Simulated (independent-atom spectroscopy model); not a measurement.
**X-ray reflectivity of Si / Al / Si₃N₄ / SrTiO₃**

Calculated: specular X-ray reflectivity by Parratt recursion with Névot-Croce roughness and Henke factors; no beam divergence or background; θ is the grazing angle of incidence, not 2θ. Photon energy 17479.3 eV; layers from the top.

```csv
layer,density (g/cm³),thickness (nm),roughness of its top (nm)
Si,2.12,17.9,0.99
Al,2.37,8.11,0.37
Si₃N₄,2.83,5.36,0.97
SrTiO₃,5.12,substrate,0.57
```

(θ (°), log₁₀ R): (0.060, 0.00), (0.070, 0.00), (0.080, -0.01), (0.090, -0.01), (0.100, -0.02), (0.110, -0.08), (0.120, -0.07), (0.130, -0.08), (0.140, -0.29), (0.150, -0.97), (0.160, -1.05), (0.170, -1.24), (0.180, -1.71), (0.190, -2.76), (0.200, -2.64), (0.210, -2.13), (0.220, -2.09), (0.230, -2.33), (0.240, -2.99), (0.250, -4.41), (0.260, -2.93), (0.270, -2.63), (0.280, -2.64), (0.290, -2.91), (0.300, -3.57), (0.310, -4.06), (0.320, -3.25), (0.330, -2.98), (0.340, -2.96), (0.350, -3.16), (0.360, -3.61), (0.370, -4.45), (0.380, -3.94), (0.390, -3.53), (0.400, -3.43), (0.410, -3.54), (0.420, -3.88), (0.430, -4.49), (0.440, -4.39), (0.450, -3.95), (0.460, -3.79), (0.470, -3.82), (0.480, -4.04), (0.490, -4.49), (0.500, -5.01), (0.510, -4.68), (0.520, -4.41), (0.530, -4.37), (0.540, -4.55), (0.550, -4.99)

The reflectivity stays below one half from 0.15° on. Away from its ends the grid shows 6 minima deeper than 0.02 in log₁₀ R, and log₁₀ R is -5.0 at 0.55°.
